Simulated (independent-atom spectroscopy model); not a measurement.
# X-ray reflectivity of In₂O₃ / Sn / VO₂ / SrTiO₃

Simulated: specular X-ray reflectivity by Parratt recursion with Névot-Croce roughness and Henke factors; no beam divergence or background; θ is the grazing angle of incidence, not 2θ. Photon energy 8047.8 eV; layers from the top.

| layer | density (g/cm³) | thickness (nm) | roughness of its top (nm) |
| --- | --- | --- | --- |
| In₂O₃ | 6.95 | 3.38 | 0.27 |
| Sn | 7.22 | 11.3 | 0.66 |
| VO₂ | 4.38 | 3.48 | 0.43 |
| SrTiO₃ | 5.12 | substrate | 0.16 |

```
θ (°)  log₁₀ R
  0.1    -0.02
 0.15    -0.04
  0.2    -0.05
 0.25    -0.08
  0.3    -0.13
 0.35    -0.31
  0.4    -0.65
 0.45    -1.31
  0.5    -1.67
 0.55    -1.54
  0.6    -1.67
 0.65    -2.09
  0.7    -2.61
 0.75    -2.48
  0.8    -2.34
 0.85    -2.44
  0.9    -2.76
 0.95    -3.16
    1    -3.14
 1.05    -3.01
  1.1    -3.02
 1.15    -3.17
  1.2    -3.40
 1.25    -3.59
  1.3    -3.62
 1.35    -3.55
  1.4    -3.52
 1.45    -3.58
  1.5    -3.78
 1.55    -4.07
  1.6    -4.10
 1.65    -3.91
  1.7    -3.84
 1.75    -3.95
  1.8    -4.27
 1.85    -4.56
  1.9    -4.37
 1.95    -4.19
    2    -4.21
 2.05    -4.43
  2.1    -4.74
 2.15    -4.76
  2.2    -4.60
 2.25    -4.56
  2.3    -4.67
 2.35    -4.84
  2.4    -4.94
 2.45    -4.95
  2.5    -4.97
 2.55    -5.00
```

The reflectivity stays below one half from 0.35° on. Away from its ends the grid shows 7 minima deeper than 0.02 in log₁₀ R, and log₁₀ R is -5.0 at 2.55°.
